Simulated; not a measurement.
**Sb3As and its competing phases**

Method: DFT PBE, scalar-relativistic, plane waves, PAW. Settings: cutoff 420 eV, Γ-centred meshes spaced at most about 0.3 Å⁻¹, and about 0.25 Å⁻¹ or finer for metals (2π included), Gaussian smearing. No spin polarisation.

Energies over the elements count from the elements' standard structures at the same level, with no fitted energy shifts.

These are static total energies at zero pressure. Spin–orbit coupling, which can matter for Sb, is left out. The reference form of As is held partly by dispersion forces, which this level lacks.

The competitors are the elements and 1 reference phase of this chemical system (from databases or known types: SbAs), relaxed at the same level; other known phases may be missing.

The candidate was reached from: MgPb3 type (P-6m2).

```
Sb As
1.0
     4.02735    0.00000    0.00000
    -2.01368    3.48779    0.00000
     0.00000    0.00000    7.88087
Sb As
3 1
Direct
  0.33333 0.66667 0.73582
  0.00000 0.00000 0.00000
  0.33333 0.66667 0.26418
  0.00000 0.00000 0.50000
```

Q: Into what would it decompose?

A: Its formation energy is 0.185 eV/atom. The lowest competing mixture at this composition is this:

```csv
phase,space group,source,share of atoms,ΔE_f (eV/atom)
Sb,-,element,0.5000,-0.0015
SbAs,R3m (No. 160),Materials Project,0.5000,-0.010
```

The lowest database cell of Sb (-0.0015) lies slightly below the reference, hence the non-zero entry.

The mixture lies at -0.006 eV/atom, and the candidate lies 191 meV/atom above it. The candidate matches no cell in the subsets of the Crystallography Open Database and the Materials Project at hand. It is metastable at best. Whether it is a true minimum wasn't tested by phonons.
